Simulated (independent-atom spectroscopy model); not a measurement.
Model calculation of the refractive index n = 1 − δ + i β from Henke atomic scattering factors, independent atoms; the tables cover 30 eV to 30 keV.

The intended calculation: Pr₃Sb₄Pt₃, density 9.981 g/cm³, photon energy 8047.8 eV.

Task: This was typed. What does the program do?

```yaml
formula: Pr3Sb4Pt3
density: 9.981   # g/cm3
photon_energy: 60000   # eV
```

Result: It refuses the input: photon energy outside the tables. The typed 60000 eV is above 30 keV. The sound input gives δ = 2.546e-05 and β = 3.256e-06.
